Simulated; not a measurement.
Input:

Input:
```yaml
crystal:
  lattice:
    - [-2.4379971974, 2.4379971974, 2.4379971974]
    - [2.4379971974, -2.4379971974, 2.4379971974]
    - [2.4379971974, 2.4379971974, -2.4379971974]
  atoms:
    - { symbol: Ba, position: [0.0, 0.0, 0.0] }
kpoints:
  mp_grid: { grid: [12, 12, 12] }
basis: { xc_grid: 2 }
hamiltonian:
  xc: pbesol
  pseudopotentials: { paw: { folder: ./paw }, kind: paw }
scf:
  occupations: { method: gaussian, width: 0.1 }
relax:
  f_tol: 0.002
  max_steps: 60
  cell: { stress_tol: 0.004 }
output: { eigenvalues: true }
```

Output (shortened):

```
Pseudopotential: Ba, paw, valence charge 10
Functional definition: PBEsol
Crystal: 1 atoms, lattice volume = 57.964 Å³
Basis set: ecut = 420 eV, 1157 PW (Γ), exchange–correlation on 60×60×60 points (8 copies of the dense FFT grid, shifted against one another)
Bands: 9, of which v1, the nominal top of the filled ones, is band 5 counted from 1 (4 counted from 0)
Symmetry: 48 space group operations
Space group: Im-3m (ITA 229), of the structure as read, at distance tolerance 3.9e-5 Å
k-points: 72 of 1728
SCF iter   1: F=—  HF=-5862.757359 eV  |F-HF|=—  |Δ(HF+E_count)|=         —  Δρ=5.05e-3  dr2=1.12e-2  ethr=3.10e-3  ⟨swp⟩=7.2  Hψ=5955  notcnv=0
preconditioner: auto → Kerker (q_TF=auto, 2.036 Å⁻¹)
SCF iter   2: F=—  HF=-5862.758894 eV  |F-HF|=—  |Δ(HF+E_count)|=   1.53e-3  Δρ=3.02e-3  dr2=4.45e-3  ethr=1.12e-4  ⟨swp⟩=1.0  Hψ=1226  notcnv=0
SCF iter   3: F=—  HF=-5862.760426 eV  |F-HF|=—  |Δ(HF+E_count)|=   1.53e-3  Δρ=4.91e-4  dr2=1.59e-4  ethr=4.45e-5  ⟨swp⟩=2.5  Hψ=1013  notcnv=0
SCF iter   4: F=—  HF=-5862.760465 eV  |F-HF|=—  |Δ(HF+E_count)|=   3.91e-5  Δρ=1.73e-4  dr2=1.65e-5  ethr=1.59e-6  ⟨swp⟩=2.3  Hψ=985  notcnv=0
SCF iter   5: F=—  HF=-5862.760458 eV  |F-HF|=—  |Δ(HF+E_count)|=   7.55e-6  Δρ=2.62e-5  dr2=6.89e-7  ethr=1.65e-7  ⟨swp⟩=2.4  Hψ=1008  notcnv=0
SCF iter   6: F=-5862.760458 eV  HF=-5862.760458 eV  |F-HF|=2.29e-8  |Δ(HF+E_count)|=   5.05e-8  Δρ=6.49e-6  dr2=5.24e-8  ethr=1.00e-9  ⟨swp⟩=7.1  Hψ=4014  notcnv=0
SCF 1 converged in 6 iterations: F = -5862.760458 eV  dr2 = 5.24e-8
relax step   1: F+E_penalty+E_count = -5862.76045765 eV  Δ(F+E_penalty+E_count) = +0.000e0 eV  max|allowed force component| = 0.000e0 eV/Å  Δτ_max = 0.0000 Å  P = +0.000 GPa  Ω = 57.964 Å³  (6 SCF iters, dr2 threshold 1.00e-7 eV, accepted)
Crystal: 1 atoms, lattice volume = 57.964 Å³
iter 1 solved again at ethr=7.87e-8 eV; its pass at ethr=3.10e-3 eV (dr2=7.87e-6 eV) is discarded
SCF iter   1: F=—  HF=-5862.760458 eV  |F-HF|=—  |Δ(HF+E_count)|=         —  Δρ=6.47e-6  dr2=5.15e-8  ethr=7.87e-8  ⟨swp⟩=3.2  Hψ=8115  notcnv=0
preconditioner: auto → Kerker (q_TF=auto, 2.036 Å⁻¹)
SCF iter   2: F=—  HF=-5862.760458 eV  |F-HF|=—  |Δ(HF+E_count)|=   3.99e-7  Δρ=4.54e-6  dr2=2.53e-8  ethr=5.15e-10  ⟨swp⟩=1.7  Hψ=702  notcnv=0
SCF iter   3: F=—  HF=-5862.760458 eV  |F-HF|=—  |Δ(HF+E_count)|=   5.59e-9  Δρ=5.81e-7  dr2=1.73e-10  ethr=2.53e-10  ⟨swp⟩=2.1  Hψ=905  notcnv=0
SCF iter   4: F=—  HF=-5862.760458 eV  |F-HF|=—  |Δ(HF+E_count)|=  2.73e-11  Δρ=1.05e-7  dr2=9.25e-12  ethr=1.73e-12  ⟨swp⟩=2.1  Hψ=1016  notcnv=0
SCF iter   5: F=—  HF=-5862.760458 eV  |F-HF|=—  |Δ(HF+E_count)|=  2.73e-12  Δρ=3.66e-8  dr2=8.58e-13  ethr=9.25e-14 (applied; sched 1.00e-12)  ⟨swp⟩=2.4  Hψ=1009  notcnv=0
SCF iter   6: F=-5862.760458 eV  HF=-5862.760458 eV  |F-HF|=9.09e-13  |Δ(HF+E_count)|=    0.00e0  Δρ=6.21e-9  dr2=2.59e-14  ethr=1.00e-12  ⟨swp⟩=4.5  Hψ=2526  notcnv=0
SCF 2 converged in 6 iterations: F = -5862.760458 eV  dr2 = 2.59e-14
relax step   2: F+E_penalty+E_count = -5862.76045766 eV  Δ(F+E_penalty+E_count) = -1.060e-8 eV  max|allowed force component| = 0.000e0 eV/Å  Δτ_max = 0.0000 Å  P = +0.000 GPa  Ω = 57.964 Å³  stress off target by 4.05e-4 GPa  SCF on the basis re-selected at …
basis re-selected at this cell: Δ(F+E_penalty+E_count) = -1.060e-8 eV, ΔP = +0.000 GPa vs the last step
SCF converged after 6 iterations
Stability not checked: this state was not tested for a lower state beside it, because too few of the mixer's solves of this state at the end of the SCF gave a …
Free energy (F): -5862.760458 eV
Harris-Foulkes:  -5862.760458 eV  (|F-HF|=9.09e-13)
Internal energy: -5862.754001 eV  (E = F + TS)
E sigma→0 (E₀):  -5862.757229 eV
Entropy (-TS):   -0.006456 eV (-6.456 meV/atom)
Fermi energy:    6.374194 eV
--- Per-component energies (eV) ---
  E_band       = -78.066444
  E_kinetic    = 157.530023
  E_local      = -383.704849  (includes V_loc(G=0)·N_el)
  E_nonlocal   = 94.523691
  E_hartree    = 111.173562
  E_xc         = -194.712892
  E_vxc        = -125.818658  (∫ρ·V_xc dr)
  E_paw        = -5110.351027  (= ΣΔE_a)
  E_vpaw       = -42.943773  (= ΣTr[D̂ρ^β])
  E_aug_tail   = -0.000003  (compensation charges beyond the density's cutoff)
  E_ewald      = -537.363943
  E_core_change = 0.151438  (= ΣΔE_core)
  E_smearing   = -0.006456  (= −TS)
  E_closure    = 0.000000  (closes the sum)
  Σ components = -5862.760458   (vs F -5862.760458, Δ=0.00e0)
  [band-id]    e_kinetic+e_local+e_nonlocal+2·e_hartree+e_vxc+e_vpaw+e_augmentation_tail = -78.066445   (vs E_band -78.066444, Δ=-4.13e-7)
--- Forces (eV/Å), atoms counted from 1 ---
  atom   1  Ba     0.00000000     0.00000000     0.00000000
  max |Σ_I F_I| component: 0.0 eV/Å
--- Stress (GPa, compression-positive) ---
        0.000405       0.000000       0.000000
        0.000000       0.000405       0.000000
        0.000000       0.000000       0.000405
  P = ⅓ Tr σ = 0.0004 GPa (0.004 kbar)
--- Band table (eV; the first three rows and the last of 72) ---
  k-point 0: bands = ["-22.3376", "-7.2047", "-7.2047", "-7.2047", "3.5824", "8.2934", "8.2934", "8.2934", "9.8450"]
  k-point 1: bands = ["-22.3334", "-7.2491", "-7.2180", "-7.2050", "3.7267", "8.1668", "8.2192", "8.4313", "9.6002"]
  k-point 2: bands = ["-22.3220", "-7.3672", "-7.2541", "-7.2060", "4.1263", "7.8733", "7.9281", "8.8367", "9.4185"]
  k-point 71: bands = ["-22.2293", "-7.6210", "-7.6210", "-7.6210", "5.7273", "5.7273", "10.7055", "10.7055", "10.7055"]
--- Relaxed structure (1 steps of the walk, 1 accepted, 1 SCFs on fresh bases) ---
  F+E_penalty+E_count = -5862.76045766 eV   max|allowed force component| = 0.000e0 eV/Å   (the final SCF, on the basis selected at the relaxed cell)
  cell:  # Å, volume = 57.9642 Å³
    - [-2.4379971974, 2.4379971974, 2.4379971974]
    - [2.4379971974, -2.4379971974, 2.4379971974]
    - [2.4379971974, 2.4379971974, -2.4379971974]
  atoms:
    - { symbol: Ba, position: [0.0, 0.0, 0.0] }
```

Cost: about 11 core-seconds (a rough figure) on shared cores.

Symmetry was held in the PBEsol relaxation. Scalar-relativistic: spin–orbit coupling is off unless named, which matters more the heavier the elements.

Potentials: the earlier of the program's two PAW sets. The files were generated under PBE; for other functionals the program regenerates the frozen cores, and for LDA and PBEsol the local potential too.

The program is a plane-wave DFT code.
